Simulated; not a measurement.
ErAl₃C₃:
```xyz
14
Lattice="3.4069 0.0000 0.0000 -1.7034 2.9504 0.0000 0.0000 0.0000 17.1502" Properties=species:S:1:pos:R:3 pbc="T T T"
Er     0.0000     0.0000     0.0000
Er     0.0000     0.0000     8.5751
Al     1.7034     0.9835    14.8669
Al     0.0000     1.9670     2.2833
Al     0.0000     1.9670     6.2918
Al     1.7034     0.9835    10.8584
Al     1.7034     0.9835     4.2875
Al     0.0000     1.9670    12.8626
C      1.7034     0.9835     6.9973
C      0.0000     1.9670    10.1528
C      0.0000     1.9670    15.5724
C      1.7034     0.9835     1.5778
C      1.7034     0.9835    12.8626
C      0.0000     1.9670     4.2875
```
The run started spin-polarised and ended ferromagnetic.

Relaxed with r²SCAN. Special points in fractions of this cell's reciprocal vectors: Γ (0.000, 0.000, 0.000); M (0.500, 0.000, 0.000); K (0.333, 0.333, 0.000); A (0.000, 0.000, 0.500); L (0.500, 0.000, 0.500); H (0.333, 0.333, 0.500).

List the band energies nearest the valence-band maximum at these points for DFT-r²SCAN with PAW potentials.

In eV from the valence-band maximum; about four levels below and three above (degenerate sets whole), none deeper than 8.9 eV; points with the same levels are listed once.

| k | below | above |
|---|---|---|
| Γ ↑ | -0.44 -0.44 -0.30 -0.29 0.00 | 2.24 2.97 3.36 3.36 |
| M ↑ | -1.58 -1.49 -1.17 -1.12 | 0.11 0.46 2.65 |
| K ↑ | -2.69 -2.68 -1.34 -1.34 | 3.30 3.30 3.33 |
| A ↑ | -0.37 -0.37 -0.36 -0.36 | 2.67 2.67 3.37 3.37 3.37 3.37 |
| L ↑ | -1.31 -1.31 -1.29 -1.29 | 0.29 0.29 2.77 2.77 |
| H ↑ | -2.69 -2.69 -1.34 -1.34 | 3.01 3.01 3.59 3.59 |
| Γ ↓ | -0.63 -0.51 -0.49 -0.33 | 1.07 1.08 1.21 |
| M ↓ | -1.59 -1.40 -1.20 -0.99 | 0.27 0.64 0.95 |
| K ↓ | -2.51 -2.45 -1.27 -1.26 | 0.99 1.00 1.02 1.03 |
| A ↓ | -0.55 -0.55 -0.54 -0.54 | 1.08 1.08 1.27 1.27 |
| L ↓ | -1.37 -1.37 -1.15 -1.15 | 0.45 0.45 0.98 0.98 |
| H ↓ | -2.48 -2.48 -1.26 -1.26 | 1.00 1.00 1.02 1.02 |

Space group P6_3/mmc. The workflow started from a Materials Project entry (that database holds measured and hypothetical structures alike); the Crystallography Open Database copy checked does not list it. Its standing as an ambient phase is unchecked. The cell keeps a stress of up to 0.2 GPa. The r²SCAN relaxation kept the symmetry of its start; whether a distortion lowers the energy is not shown. The final state is ferromagnetic, the only order run, not a proven ground state. Caveat: open 4f shells can settle in a state that is not the lowest. Here the filled 4f orbitals break the threefold symmetry of the lattice, which splits levels that P6_3/mmc would keep degenerate (as at Γ ↓) and makes the M points, and likewise the L points, inequivalent; one of each is listed. Other orbital occupations within this spin state were not tried. No Hubbard U is applied. Scalar-relativistic: spin–orbit coupling is off unless named, which matters more the heavier the elements.

Potentials: the later of the program's two PAW sets.
